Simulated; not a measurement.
**B, first-principles data**

B:
```
B
1.0
   -2.31632     2.31632     2.31632
    2.31632    -2.31632     2.31632
    2.31632     2.31632    -2.31632
B
4
Direct
  0.00000   0.25000   0.50000
  0.25000   0.50000   0.00000
  0.50000   0.00000   0.25000
  0.25000   0.25000   0.25000
```

Space group I4_132 (No. 214); conventional cell a = b = c = 4.6326 Å, α = β = γ = 90.00°.

Method: PBEsol in a plane-wave PAW code. Geometry: relaxed at this level of theory. Other levels are named where they apply.

**Cell and energy**

```yaml
volume_per_atom: 12.43 Å³
density: 1.44 g/cm³
```

**Electronic structure**

```yaml
band_gap: 1.41 eV (indirect)
valence_band_maximum: on the P–H line, 17 % of the way from P
conduction_band_minimum: on the Γ–P line, 21 % of the way from Γ (8 equivalent valleys)
smallest_direct_gap_on_the_standard_path: 2.63 eV
electron_effective_mass: 0.56, 0.56, 2.7 mₑ (principal values)
hole_effective_mass: 0.54, 0.54, 1.1 mₑ (principal values)
HSE06 gap on the PBEsol cell: 2.42 eV
```

**Mechanics**

```yaml
Bulk modulus (Birch–Murnaghan fit): 110 GPa
Pressure derivative B′: 3.3
Elastic constants (relaxed ions, GPa): C11 = 141, C12 = 94.1, C44 = 22.9
mechanical_stability: stable (all eigenvalues of C positive)
hill_bulk_and_shear_moduli: 110 and 23.2 GPa
Young's modulus: 65.1 GPa
Poisson's ratio: 0.40
debye_temperature_from_the_elastic_constants: 584 K
```

**Dielectric response**

```yaml
Electronic dielectric constant ε∞ (DFPT): 8.46
```

**Phonons**

```yaml
highest_zone_centre_frequency: 1067 cm⁻¹
zone_centre_stability: no imaginary mode at Γ
dynamical_stability_on_the_path: unstable, down to 27i cm⁻¹
```

The start of the workflow was typed in or built on a structure type; neither database checked (COD, Materials Project) lists it. It is not the phase usual at ambient conditions (space group No. 166). The cell was relaxed with PBEsol under the symmetry of its start.

Potentials: the earlier of the program's two PAW sets. The files were generated under PBE; for other functionals the program regenerates the frozen cores, and for LDA and PBEsol the local potential too.
